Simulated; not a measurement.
The relaxed structure here is a generated cell of Be: the first start was made by placing the elements on the sites of a structure type, and the end was not matched to a known phase here, so it may be hypothetical. Known forms of Be include space group No. 194.

A relaxed structure of Be. The numbers are results of PBE (plane waves to 420 eV, PAW, scalar-relativistic), not measurements.

```cif
data_Be
_chemical_formula_sum 'Be1'
_space_group_name_H-M_alt 'P 1'
_space_group_IT_number 1
_cell_length_a 2.23270
_cell_length_b 2.23270
_cell_length_c 2.23270
_cell_angle_alpha 60.000
_cell_angle_beta 60.000
_cell_angle_gamma 60.000
loop_
_space_group_symop_operation_xyz
  'x, y, z'
loop_
_atom_site_label
_atom_site_type_symbol
_atom_site_fract_x
_atom_site_fract_y
_atom_site_fract_z
_atom_site_occupancy
Be1 Be 0.50000 0.50000 0.50000 1
```

Question: Determine the symmetry and give the standard cell with its independent sites.

Answer: Space group Fm-3m (No. 225); a = b = c = 3.1575 Å, α = β = γ = 90.00°

```
atom  site  symmetry       x       y       z
----  ----  --------  ------  ------  ------
Be      4b      m-3m  0.5000  0.5000  0.5000
```

This is the fcc (Cu type).

Question: Give the shortest distances between elements (the closest pairs, up to four, under 3.6 Å).

Answer: Be–Be 2.23 Å.

```json
{
  "volume_per_atom": "7.87 Å³",
  "band_gap": "no gap (metallic)",
  "Density of states at the Fermi level": "about 0.14 states/eV/atom (0.05 eV Fermi–Dirac broadening, 25×25×25 k-mesh)"
}
```

No spin polarisation in the result.

The run could not lose the symmetry of its start; a randomly shaken copy of 2 atoms returns to this structure.
